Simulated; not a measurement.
An unnamed-code run. Input:

Unnamed-code input:
```yaml
crystal:
  lattice:
    - [-1.5310275188, 1.5320879252, 2.1600468906]
    - [1.5310275188, -1.5320879252, 2.1600468906]
    - [1.5310275188, 1.5320879252, -2.1600468906]
  atoms:
    - { symbol: Ti, position: [0.5, 0.0, 0.5] }
    - { symbol: C, position: [0.0, 0.5, 0.5] }
kpoints:
  mp_grid: { grid: [19, 19, 19] }
hamiltonian:
  xc: r2scan
  pseudopotentials: { kind: paw }
scf:
  occupations: { method: gaussian, width: 0.05 }
relax:
  f_tol: 0.002
  max_steps: 60
  cell: { stress_tol: 0.03 }
output: { eigenvalues: true }
```

Output (shortened):

```
Relaxation: its limit of steps is 60 (relax.max_steps)
Pseudopotentials: kind: paw
Pseudopotential: Ti, paw, valence charge 12
Pseudopotential: C, paw, valence charge 4
Functional definition: r2SCAN
Crystal: 2 atoms, lattice volume = 20.267 Å³
Basis set: ecut = 500 eV, 531 PW (Γ), exchange–correlation on 96×96×96 points (64 copies of the dense FFT grid, shifted against one another)
Bands: 12, of which v1, the nominal top of the filled ones, is band 8 counted from 1 (7 counted from 0)
Symmetry: 8 space group operations
Space group: Immm (ITA 71), of the structure as read, at distance tolerance 2.7e-5 Å
k-points: 1000 of 6859
PAW frozen core: Ti, regenerated for the run's functional
PAW frozen core: C, regenerated for the run's functional
Initial wavefunctions: pseudopotential atomic-orbital guess
Eigensolver: davidson
Functional: x = r2scan, c = r2scan; τ floored in thin density (d = 2e-4 eV/Å³)
SCF iter   1: F=—  HF=-2757.961644 eV  |F-HF|=—  |Δ(HF+E_count)|=         —  Δρ=1.87e-2  dr2=7.61e-2  dr2_τ=1.39e-1  ethr=1.77e-3  ⟨swp⟩=4.5  Hψ=58360  notcnv=0
all-band conjugate gradients solve this SCF's bands
preconditioner: auto → none
SCF iter   2: F=—  HF=-2758.030595 eV  |F-HF|=—  |Δ(HF+E_count)|=   6.90e-2  Δρ=1.95e-2  dr2=8.54e-2  dr2_τ=9.44e-3  ethr=4.76e-4  ⟨swp⟩=2.3  Hψ=28779  notcnv=0  defer=12
SCF iter   3: F=—  HF=-2758.014704 eV  |F-HF|=—  |Δ(HF+E_count)|=   1.59e-2  Δρ=4.95e-3  dr2=2.60e-3  dr2_τ=1.80e-4  ethr=4.76e-4  ⟨swp⟩=2.2  Hψ=19263  notcnv=0  defer=12
SCF iter   4: F=—  HF=-2758.016056 eV  |F-HF|=—  |Δ(HF+E_count)|=   1.35e-3  Δρ=2.27e-3  dr2=1.29e-3  dr2_τ=1.48e-4  ethr=1.62e-5  ⟨swp⟩=2.0  Hψ=19076  notcnv=0  defer=12
SCF iter   5: F=—  HF=-2758.015811 eV  |F-HF|=—  |Δ(HF+E_count)|=   2.45e-4  Δρ=1.04e-3  dr2=2.92e-4  dr2_τ=9.20e-6  ethr=8.08e-6  ⟨swp⟩=1.0  Hψ=12099  notcnv=0  defer=12
SCF iter   6: F=—  HF=-2758.015771 eV  |F-HF|=—  |Δ(HF+E_count)|=   4.00e-5  Δρ=1.91e-4  dr2=9.89e-6  dr2_τ=2.09e-7  ethr=1.82e-6  ⟨swp⟩=2.2  Hψ=15604  notcnv=0  defer=12
SCF iter   7: F=—  HF=-2758.015773 eV  |F-HF|=—  |Δ(HF+E_count)|=   1.49e-6  Δρ=5.93e-5  dr2=9.05e-7  dr2_τ=4.14e-8  ethr=6.18e-8  ⟨swp⟩=2.0  Hψ=13927  notcnv=0  defer=12
SCF iter   8: F=-2758.015773 eV  HF=-2758.015773 eV  |F-HF|=1.04e-9  |Δ(HF+E_count)|=   7.06e-8  Δρ=4.44e-6  dr2=4.74e-9  dr2_τ=1.62e-10  ethr=6.25e-10  ⟨swp⟩=2.9  Hψ=43381  notcnv=0
SCF 1 converged in 8 iterations: F = -2758.015773 eV  dr2 = 4.74e-9
relax step   1: F+E_penalty+E_count = -2758.01577271 eV  Δ(F+E_penalty+E_count) = +0.000e0 eV  max|allowed force component| = 0.0 eV/Å  Δτ_max = 0.0000 Å  P = -0.016 GPa  Ω = 20.267 Å³  (8 SCF iters, dr2 threshold 1.00e-7 eV, accepted)
density extrapolation: transplant  |δρ|_rms = 5.246e-2 e/Å³  SAD shift = 1.745e-3 e/Å³
Crystal: 2 atoms, lattice volume = 20.266 Å³
Initial density: handed on by an earlier stage of this run
Initial wavefunctions: those handed on with the density
iter 1 solved again at ethr=9.82e-8 eV; its pass at ethr=3.10e-3 eV (dr2=1.57e-5 eV) is discarded
SCF iter   1: F=—  HF=-2758.015852 eV  |F-HF|=—  |Δ(HF+E_count)|=         —  Δρ=3.19e-4  dr2=1.71e-5  dr2_τ=2.71e-5  ethr=9.82e-8  ⟨swp⟩=2.0  Hψ=80073  notcnv=0
preconditioner: auto → none
SCF iter   2: F=—  HF=-2758.015866 eV  |F-HF|=—  |Δ(HF+E_count)|=   1.50e-5  Δρ=1.16e-4  dr2=1.82e-6  dr2_τ=6.97e-8  ethr=9.82e-8  ⟨swp⟩=2.5  Hψ=19309  notcnv=0
SCF iter   3: F=—  HF=-2758.015866 eV  |F-HF|=—  |Δ(HF+E_count)|=   1.79e-7  Δρ=3.21e-5  dr2=2.09e-7  dr2_τ=1.83e-8  ethr=1.25e-9  ⟨swp⟩=5.6  Hψ=52952  notcnv=0
SCF iter   4: F=-2758.015866 eV  HF=-2758.015866 eV  |F-HF|=9.09e-8  |Δ(HF+E_count)|=   4.59e-9  Δρ=2.33e-5  dr2=1.21e-7  dr2_τ=1.09e-8  ethr=1.25e-9  ⟨swp⟩=5.1  Hψ=51341  notcnv=0
SCF 2 converged in 4 iterations: F = -2758.015866 eV  dr2 = 1.21e-7
relax step   2: F+E_penalty+E_count = -2758.01586623 eV  Δ(F+E_penalty+E_count) = -9.351e-5 eV  max|allowed force component| = 0.0 eV/Å  Δτ_max = 0.0000 Å  P = +0.001 GPa  Ω = 20.266 Å³  energy of the carried Pulay correction = +7.333e-7 eV  (4 SCF iters, dr2 threshold 2.00e-7 eV, accepted)
density extrapolation: transplant  |δρ|_rms = 5.246e-2 e/Å³  SAD shift = 1.468e-3 e/Å³
Crystal: 2 atoms, lattice volume = 20.265 Å³
iter 1 solved again at ethr=1.01e-7 eV; its pass at ethr=3.10e-3 eV (dr2=1.61e-5 eV) is discarded
SCF iter   1: F=—  HF=-2758.015900 eV  |F-HF|=—  |Δ(HF+E_count)|=         —  Δρ=3.16e-4  dr2=1.75e-5  dr2_τ=2.15e-5  ethr=1.01e-7  ⟨swp⟩=2.0  Hψ=79989  notcnv=0
preconditioner: auto → none
SCF iter   2: F=—  HF=-2758.015910 eV  |F-HF|=—  |Δ(HF+E_count)|=   9.59e-6  Δρ=1.14e-4  dr2=1.94e-6  dr2_τ=7.63e-8  ethr=1.01e-7  ⟨swp⟩=2.8  Hψ=19540  notcnv=0
SCF iter   3: F=—  HF=-2758.015909 eV  |F-HF|=—  |Δ(HF+E_count)|=   9.41e-8  Δρ=6.79e-5  dr2=1.13e-6  dr2_τ=9.37e-8  ethr=1.21e-8  ⟨swp⟩=2.1  Hψ=16135  notcnv=0
SCF iter   4: F=-2758.015909 eV  HF=-2758.015909 eV  |F-HF|=2.94e-9  |Δ(HF+E_count)|=   2.07e-7  Δρ=1.54e-5  dr2=2.49e-8  dr2_τ=2.77e-9  ethr=1.25e-9  ⟨swp⟩=3.1  Hψ=44241  notcnv=0
SCF 3 converged in 4 iterations: F = -2758.015909 eV  dr2 = 2.49e-8
relax step   3: F+E_penalty+E_count = -2758.01590921 eV  Δ(F+E_penalty+E_count) = -4.298e-5 eV  max|allowed force component| = 0.000e0 eV/Å  Δτ_max = 0.0000 Å  P = +0.003 GPa  Ω = 20.265 Å³  energy of the carried Pulay correction = +8.616e-7 eV  (4 SCF iters, dr2 threshold 2.00e-7 eV, accepted)
Crystal: 2 atoms, lattice volume = 20.265 Å³
Initial wavefunctions: pseudopotential atomic-orbital guess (no wavefunctions were taken with the density)
iter 1 solved again at ethr=3.02e-9 eV; its pass at ethr=3.10e-3 eV (dr2=4.83e-7 eV) is discarded
SCF iter   1: F=—  HF=-2758.015909 eV  |F-HF|=—  |Δ(HF+E_count)|=         —  Δρ=1.71e-5  dr2=2.62e-8  dr2_τ=4.98e-9  ethr=3.02e-9  ⟨swp⟩=3.1  Hψ=93406  notcnv=0
preconditioner: auto → none
SCF iter   2: F=—  HF=-2758.015909 eV  |F-HF|=—  |Δ(HF+E_count)|=   1.15e-8  Δρ=1.07e-5  dr2=1.74e-8  dr2_τ=2.07e-9  ethr=1.64e-10  ⟨swp⟩=2.1  Hψ=16134  notcnv=0
SCF iter   3: F=—  HF=-2758.015909 eV  |F-HF|=—  |Δ(HF+E_count)|=  1.16e-10  Δρ=6.46e-6  dr2=5.71e-9  dr2_τ=7.39e-10  ethr=1.09e-10  ⟨swp⟩=2.0  Hψ=15687  notcnv=0
SCF iter   4: F=—  HF=-2758.015909 eV  |F-HF|=—  |Δ(HF+E_count)|=  8.76e-10  Δρ=2.56e-6  dr2=8.72e-10  dr2_τ=5.33e-11  ethr=3.57e-11  ⟨swp⟩=1.9  Hψ=13576  notcnv=0
SCF iter   5: F=—  HF=-2758.015909 eV  |F-HF|=—  |Δ(HF+E_count)|=  2.31e-10  Δρ=4.93e-7  dr2=2.80e-11  dr2_τ=2.57e-12  ethr=5.45e-12  ⟨swp⟩=2.4  Hψ=16985  notcnv=0
SCF iter   6: F=-2758.015909 eV  HF=-2758.015909 eV  |F-HF|=0.00e0  |Δ(HF+E_count)|=  1.64e-11  Δρ=8.90e-8  dr2=6.87e-13  dr2_τ=1.07e-13  ethr=1.00e-12  ⟨swp⟩=5.3  Hψ=43897  notcnv=0
SCF 4 converged in 6 iterations: F = -2758.015909 eV  dr2 = 6.87e-13
relax step   4: F+E_penalty+E_count = -2758.01590905 eV  Δ(F+E_penalty+E_count) = +1.526e-7 eV  max|allowed force component| = 0.0 eV/Å  Δτ_max = 0.0000 Å  P = +0.003 GPa  Ω = 20.265 Å³  stress off target by 6.55e-3 GPa  SCF on the basis re-selected at this cell (its energy is not comparable with the rows above)  (6 SCF iters)
basis re-selected at this cell: Δ(F+E_penalty+E_count) = +1.526e-7 eV, ΔP = +0.000 GPa vs the last step
the relaxation is at rest under the 8 symmetry operations that the run kept from its start: a minimum is not shown …
SCF converged after 6 iterations
Free energy (F): -2758.015909 eV
Harris-Foulkes:  -2758.015909 eV  (|F-HF|=0.00e0)
Internal energy: -2758.015707 eV  (E = F + TS)
E sigma→0 (E₀):  -2758.015808 eV
Entropy (-TS):   -0.000202 eV (-0.101 meV/atom)
Fermi energy:    14.801965 eV
--- Per-component energies (eV) ---
  E_band       = -125.250798
  E_kinetic    = 363.011514
  E_local      = -771.176845  (includes V_loc(G=0)·N_el)
  E_nonlocal   = 30.841774
  E_hartree    = 312.437546
  E_xc         = -142.396994
  E_vxc        = -200.860464  (∫ρ·V_xc dr)
  E_paw        = -1156.031069  (= ΣΔE_a)
  E_vpaw       = -184.425081  (= ΣTr[D̂ρ^β])
  E_aug_tail   = 0.000100  (compensation charges beyond the density's cutoff)
  E_vtau       = 12.483125  (kinetic-family band-sum trace: ∫τ·v_τ [+ j·A + Jᵃ·Aᵃ] dr)
  E_ewald      = -1394.423502
  E_core_change = -0.278231  (= ΣΔE_core)
  E_smearing   = -0.000202  (= −TS)
  E_closure    =  0.000000  (closes the sum)
  Σ components = -2758.015909   (vs F -2758.015909, Δ=0.00e0)
  [band-id]    e_kinetic+e_local+e_nonlocal+2·e_hartree+e_vxc+e_vpaw+e_augmentation_tail+e_vtau = -125.250785   (vs E_band -125.250798, Δ=1.31e-5)
--- Forces (eV/Å), atoms counted from 1 ---
  atom   1  Ti     0.00000000     0.00000000     0.00000000
  atom   2  C      0.00000000     0.00000000     0.00000000
  max |Σ_I F_I| component: 0.0 eV/Å
--- Stress (GPa, compression-positive) ---
        0.006546       0.000000       0.000000
        0.000000       0.000451       0.000000
        0.000000       0.000000       0.001543
  P = ⅓ Tr σ = 0.0028 GPa (0.028 kbar)
  The stress holds the Pulay correction. Without it, at fixed plane waves, as pw.x and ABINIT print it: P = -0.0768 GPa
  The stress includes an estimate of the error left by incomplete SCF convergence (largest component  0.0000 GPa …
--- Band table (eV; the first three rows and the last of 1000) ---
  k-point 0: bands = ["-44.2053", "-19.1701", "-19.1701", "-19.1701", "1.5392", "15.6373", "15.6374", "15.6375", "16.4701", "16.4702", "16.4703", "16.5288"]
  k-point 1: bands = ["-44.2026", "-19.1835", "-19.1748", "-19.1748", "1.6258", "15.1203", "15.3521", "15.3522", "15.5557", "16.5544", "16.8286", "16.8286"]
  k-point 2: bands = ["-44.1948", "-19.2220", "-19.1883", "-19.1883", "1.8754", "13.7949", "14.9420", "14.9420", "15.3270", "16.6288", "17.4408", "17.4408"]
  k-point 999: bands = ["-44.1049", "-19.6125", "-19.3494", "-19.3408", "3.8789", "11.1128", "13.0835", "14.4890", "14.7989", "17.7673", "18.5298", "18.5641"]
  band table: 12 of 12 bands, residual norms ≤ 1.0e-3 eV
--- Relaxed structure (3 steps of the walk, 3 accepted, 1 SCFs on fresh bases) ---
  F+E_penalty+E_count = -2758.01590905 eV   max|allowed force component| = 0.0 eV/Å   (the final SCF, on the basis selected at the relaxed cell)
to start a new deck from the relaxed geometry:
  cell:  # Å, volume = 20.2653 Å³
    - [-1.5301063278803957, 1.5301308038066697, 2.1639247874646155]
    - [1.5301063278803957, -1.5301308038066697, 2.1639247874646155]
    - [1.5301063278803957, 1.5301308038066697, -2.1639247874646155]
  atoms:
    - { symbol: Ti, position: [0.5000000000000001, 0.0, 0.5000000000000001] }
    - { symbol: C, position: [0.0, 0.5000000000000001, 0.5000000000000001] }
```

Cost: about 2.1 core-minutes (a rough figure) on shared cores.

Space group Fm-3m (rock salt). The cell was relaxed with r²SCAN under the symmetry of its start. The run is not spin-polarised.

Potentials: the later of the program's two PAW sets.

The unnamed code is a plane-wave DFT program.
